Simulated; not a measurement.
Computed properties of TeMo

TeMo:
Space group Pm-3m (No. 221); a = 3.295 Å, b = 3.295 Å, c = 3.295 Å, α = 90.00°, β = 90.00°, γ = 90.00°

```tsv
atom	site	symmetry	x	y	z
Mo	1a	m-3m	0.0000	0.0000	0.0000
Te	1b	m-3m	0.5000	0.5000	0.5000
```

Space group Pm-3m (No. 221), CsCl type; conventional cell a = b = c = 3.295 Å, α = β = γ = 90.00°.

Method: the unnamed program at the PBEsol level (PAW). The cell and atoms are relaxed at this level. Other levels are named where they apply.

**Cell and energy**

```yaml
volume_per_atom: 17.89 Å³
density: 10.38 g/cm³
Formation energy from the elements (no fitted shifts): 0.25 eV/atom
```

**Electronic structure**

```yaml
electronic_character: metallic (no gap)
Density of states at the Fermi level: 0.77 states/eV per atom (mean over ±0.08 eV)
Gap with spin–orbit coupling: none (metallic)
```

**Mechanics**

```yaml
Bulk modulus (Birch–Murnaghan fit): 174 GPa
Pressure derivative B′: 4.6
Elastic constants (relaxed ions, GPa): C11 = 341, C12 = 90.4, C44 = 106
mechanical_stability: stable (all eigenvalues of C positive)
hill_bulk_and_shear_moduli: 174 and 113 GPa
Young's modulus: 279 GPa
Poisson's ratio: 0.23
debye_temperature_from_the_elastic_constants: 417 K
```

**Phonons**

```yaml
highest_zone_centre_frequency: 147 cm⁻¹
zone_centre_stability: no imaginary mode at Γ
```

The start of the workflow was typed in or built on a structure type; neither database checked (COD, Materials Project) lists it. Whether it is the stable phase at ambient conditions was not checked. Symmetry was held in the PBEsol relaxation. The run is not spin-polarised. Its formation energy is positive at this level, so the cell may be metastable or incomplete. As this level gives no gap, shear constants depend on the k-mesh and smearing (Fermi–Dirac, 0.1 eV here). As this level gives no gap, phonon frequencies hold no LO–TO term and depend on the k-mesh and smearing (Fermi–Dirac, 0.1 eV here). The references are the lowest solids computed at this level, not always the standard phases. Spin–orbit coupling is left out wherever it is not named.

Potentials: the earlier of the program's two PAW sets. The files were generated under PBE; for other functionals the program regenerates the frozen cores, and for LDA and PBEsol the local potential too.
